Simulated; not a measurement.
Consider the following.

C:
```
C
1.0
    4.43556     0.00000     0.00000
   -2.21778     3.84131     0.00000
    0.00000     0.00000     2.51946
C
6
Cartesian
  0.00000   3.44162   0.62986
 -0.76275   2.12050   0.62986
  0.76275   2.12050   0.62986
  2.21778   0.39969   1.88959
  2.98053   1.72081   1.88959
  1.45503   1.72081   1.88959
```

This is the PBEsol-relaxed structure. x, y and z are the axes in which the lattice vectors are written.

All from PBEsol (plane waves, PAW), unless another level is named. Estimate the band gap.

2.24 eV (direct).

Predict the hole effective mass, band 1 of 2 at the edge.

0.51 along x, 0.90 along z (mₑ).

And the HSE06 gap on the PBEsol cell?

3.28 eV.

And the valence-band maximum?

at Γ.

Space group P6_3/mmc. The start of the workflow was typed in or built on a structure type. Its sites differ from those of the usual phase in this space group: another stacking or structure type. Symmetry was held in the PBEsol relaxation; phonons on a q-mesh show no instability.

Potentials: the earlier of the program's two PAW sets. The files were generated under PBE; for other functionals the program regenerates the frozen cores, and for LDA and PBEsol the local potential too.
